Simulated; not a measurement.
A relaxation computed with an electronic-structure code, from input to last step.

```yaml
crystal:
  lattice:
    - [1.6348386791, 0.9438745515, 13.426530278]
    - [-1.6348386791, 0.9438745515, 13.426530278]
    - [0.0, -1.887749103, 13.426530278]
  atoms:
    - { symbol: Mg, position: [0.5998670221, 0.5998670221, 0.5998670221] }
    - { symbol: Mg, position: [0.1998527597, 0.1998527597, 0.1998527597] }
    - { symbol: Mg, position: [0.8001472403, 0.8001472403, 0.8001472403] }
    - { symbol: Mg, position: [0.4001329779, 0.4001329779, 0.4001329779] }
    - { symbol: Sc, position: [0.0, 0.0, 0.0] }
basis:
  ecutwfc: 420
kpoints:
  mp_grid: { grid: [12, 12, 12] }
hamiltonian:
  xc: pbe
scf:
  occupations: { method: gaussian, width: 0.1 }
output:
  forces: true
  stress: true
  eigenvalues: true
  write_density: true
  write_potential: true
  elf: true
  volumetric_format: npy
relax:
  adjacent_minimum: "off"
  f_tol: 0.01
  max_steps: 30
  cell: { stress_tol: 0.1, fix: [volume] }
```

```bash
dft run input.yaml --threads 1 --pin off --max-ram 2560MiB --backend cpu --events-out ev --progress --plain --runs-dir out
```

Level of theory: DFT PBE, scalar-relativistic, plane waves, PAW.

The volume is held at 1.06 times that of the relaxed cell.

Of 3 frames 3 are shown, positions in Å and forces in eV/Å; the SCF threshold varies from step to step. Steps run on the plane waves of an earlier cell, with a Pulay correction in the pressure. The basis is chosen afresh for the last frame, the zero of the energies, and at times for earlier ones too; energy and pressure step there, also at an unchanged geometry.

```xyz
5
Lattice="1.6348 0.9439 13.4265 -1.6348 0.9439 13.4265 0.0000 -1.8877 13.4265" Properties=species:S:1:pos:R:3:forces:R:3 pbc="T T T" step=1 free_energy_over_end_meV_per_atom=0.04 pressure_GPa=-1.99
Mg    0.0000    0.0000   24.1624    0.0000    0.0000    0.0206
Mg    0.0000    0.0000    8.0500    0.0000    0.0000   -0.0025
Mg    0.0000    0.0000   32.2296    0.0000    0.0000    0.0025
Mg    0.0000    0.0000   16.1172    0.0000    0.0000   -0.0206
Sc    0.0000    0.0000    0.0000    0.0000    0.0000    0.0000
5
Lattice="1.6355 0.9442 13.4159 -1.6355 0.9442 13.4159 0.0000 -1.8885 13.4159" Properties=species:S:1:pos:R:3:forces:R:3 pbc="T T T" step=2 free_energy_over_end_meV_per_atom=0.00 pressure_GPa=-1.97
Mg    0.0000    0.0000   24.1521    0.0000    0.0000   -0.0010
Mg    0.0000    0.0000    8.0458    0.0000    0.0000   -0.0012
Mg    0.0000    0.0000   32.2020    0.0000    0.0000    0.0012
Mg    0.0000    0.0000   16.0958    0.0000    0.0000    0.0010
Sc    0.0000    0.0000    0.0000    0.0000    0.0000    0.0000
5
Lattice="1.6355 0.9442 13.4159 -1.6355 0.9442 13.4159 0.0000 -1.8885 13.4159" Properties=species:S:1:pos:R:3:forces:R:3 pbc="T T T" step=3 free_energy_over_end_meV_per_atom=0.00 pressure_GPa=-1.97
Mg    0.0000    0.0000   24.1521    0.0000    0.0000   -0.0010
Mg    0.0000    0.0000    8.0458    0.0000    0.0000   -0.0012
Mg    0.0000    0.0000   32.2020    0.0000    0.0000    0.0012
Mg    0.0000    0.0000   16.0958    0.0000    0.0000    0.0010
Sc    0.0000    0.0000    0.0000    0.0000    0.0000    0.0000
```

Time: 120 s on 1 thread of Arm Neoverse V1, on a shared host, peak memory 0.76 GiB.

Spin polarisation was left out, and a magnetic state may lie lower.